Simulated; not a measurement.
PW (CsCl type, Pm-3m) at seven volumes, plane-wave PAW PBEsol, scaled uniformly. One row is withheld.

```tsv
V (Å³/atom)	P (GPa)
12.113	32.34
12.512	19.76
12.911	9.07
13.311	0.00
13.710	-7.69
14.109	-14.22
14.509	?
```

Q: Fit the shown pressures and predict the withheld one.

A: Third-order Birch–Murnaghan: P = (3/2)B₀(x^(7/2) − x^(5/2))[1 + (3/4)(B′ − 4)(x − 1)] with x = (V₀/V)^(2/3). Least squares on the six rows gives V₀ = 13.311 Å³/atom, B₀ = 278.0 GPa, B′ = 4.44. At V = 14.509, x = 0.9442 and P = -19.80 GPa. The run itself gave -19.75 GPa.

A made-up cell: these elements were put on the sites of a structure type; neither database checked (COD, Materials Project) lists it. COD files the formula under space group No. 62. Its standing as an ambient phase is unchecked. The cell was relaxed with PBEsol under the symmetry of its start; its stability against distortions is not shown here. The run is not spin-polarised. Spin–orbit coupling is left out wherever it is not named.

Potentials: the earlier of the program's two PAW sets. The files were generated under PBE; for other functionals the program regenerates the frozen cores, and for LDA and PBEsol the local potential too.
